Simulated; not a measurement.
Zr6NiTe2 in space group P-62m (No. 189; Zr on 3f, Zr on 3g, Ni on 1b, Te on 2c), the unnamed program at the PBE level (PAW), all energies at zero smearing, with the estimated change up to a 700 eV cutoff added, with one set of potentials and settings (totals compare only within such a set). Cell of 9 atoms (6 Zr, 1 Ni, 2 Te): -44908.016 eV.

| element | reference phase | E (eV/atom) |
|---|---|---|
| Zr | P6_3/mmc, 2 atoms in the cell | -4183.8362 |
| Ni | Fm-3m, 1 atoms in the cell, spin-polarised | -5839.7239 |
| Te | P3_221, 3 atoms in the cell | -6979.9590 |

Formation energy per atom, worked out: (-44908.016 − 6×(-4183.8362) − 1×(-5839.7239) − 2×(-6979.9590))/9 = -0.595 eV/atom (-57 kJ per mol of atoms), at 0 K, without zero-point energy or fitted corrections.

The first step of the workflow began from a Materials Project structure, measured or hypothetical; the Crystallography Open Database copy checked does not list it. Whether it is the stable phase at ambient conditions was not checked. The cell was relaxed with PBE under the symmetry of its start; its stability against distortions is not shown here. The run is not spin-polarised. The references are the lowest solids computed at this level, not always the standard phases. Scalar-relativistic: spin–orbit coupling is off unless named, which matters more the heavier the elements.

Potentials: the later of the program's two PAW sets.
